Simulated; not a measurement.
# NiBi3, first-principles data

NiBi$_{3}$:
```
NiBi3
1.0
    4.64923     0.00000     0.00000
    0.00000     4.64923     0.00000
    0.00000     0.00000     4.64923
Bi Ni
3 1
Direct
  0.00000   0.50000   0.50000
  0.50000   0.50000   0.00000
  0.50000   0.00000   0.50000
  0.00000   0.00000   0.00000
```

Space group Pm-3m (No. 221), Cu3Au type; conventional cell a = b = c = 4.6492 Å, α = β = γ = 90.00°.

Method: the unnamed program at the PBEsol level (PAW). The cell and atoms are relaxed at this level. Other levels are named where they apply.

Cell and energy:

```json
{
 "volume_per_atom": "25.12 Å³",
 "density": "11.33 g/cm³",
 "Formation energy from the elements (no fitted shifts)": "0.43 eV/atom"
}
```

Electronic structure:

```json
{
 "electronic_character": "metallic (no gap)",
 "Density of states at the Fermi level": "0.74 states/eV per atom (mean over ±0.08 eV)",
 "Gap with spin–orbit coupling": "none (metallic)"
}
```

Magnetism:

```json
{
 "magnetic_order": "non-magnetic (starting moments vanished)"
}
```

Mechanics:

```json
{
 "Bulk modulus (Birch–Murnaghan fit)": "69.5 GPa",
 "Pressure derivative B′": "4.6",
 "Elastic constants (relaxed ions, GPa)": "C11 = 77.3, C12 = 65.9, C44 = 21.7",
 "mechanical_stability": "stable (all eigenvalues of C positive)",
 "hill_bulk_and_shear_moduli": "69.7 and 12.7 GPa",
 "Young's modulus": "36.1 GPa",
 "Poisson's ratio": "0.41",
 "debye_temperature_from_the_elastic_constants": "122 K"
}
```

Phonons:

```json
{
 "highest_zone_centre_frequency": "105 cm^-1",
 "zone_centre_stability": "unstable, softest mode 92i cm⁻¹"
}
```

The cell is a constructed one: a structure type filled with these elements; neither database checked (COD, Materials Project) lists it. Its standing as an ambient phase is unchecked. The cell was relaxed with PBEsol under the symmetry of its start. The workflow began spin-polarised and lost its moments. As this level gives no gap, shear constants depend on the k-mesh and smearing (Fermi–Dirac, 0.1 eV here). As this level gives no gap, phonon frequencies hold no LO–TO term and depend on the k-mesh and smearing (Fermi–Dirac, 0.1 eV here). The references are the lowest solids computed at this level, not always the standard phases. Spin–orbit coupling is left out wherever it is not named.

Potentials: the earlier of the program's two PAW sets. The files were generated under PBE; for other functionals the program regenerates the frozen cores, and for LDA and PBEsol the local potential too.
